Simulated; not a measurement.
Input:

Rb2O (anti-fluorite)

```xyz
3
Lattice="-2.3641 2.3662 3.3448 2.3641 -2.3662 3.3448 2.3641 2.3662 -3.3448" Properties=species:S:1:pos:R:3 pbc="T T T"
Rb     2.3641     0.0000     1.6725
Rb     0.0000     2.3662     1.6723
O      0.0000     0.0000     0.0000
```

Equation-of-state scan: isotropic scaling of the cell above, V₀ being its volume. The atoms relax within the cell's symmetry.

These are PBEsol (plane waves to 420 eV, PAW, scalar-relativistic) values and carry that method's errors. k mesh 10×10×10 (Γ-centred), Fermi-Dirac smearing 0.05 eV. Energies are smeared free energies. Stress and pressure are positive under compression. Left out: 2 of 9 points, with atoms too close for the PAW data. Rb2O was relaxed with its symmetry unable to fall. The relaxation of Rb2O began in Pnnm and ended in this group. ΔE is measured from the relaxed starting cell.

The scan covers V/V₀ from 0.970 to 1.060 in 7 points.

Q: What is the fitted pressure derivative B₀′?

A: 4.7.

Q: What bulk modulus B₀ follows from a third-order Birch-Murnaghan fit?

A: 27.0 GPa.

(A scan under strain: stresses follow from slopes of the energy per volume, elastic moduli from its curvatures.)
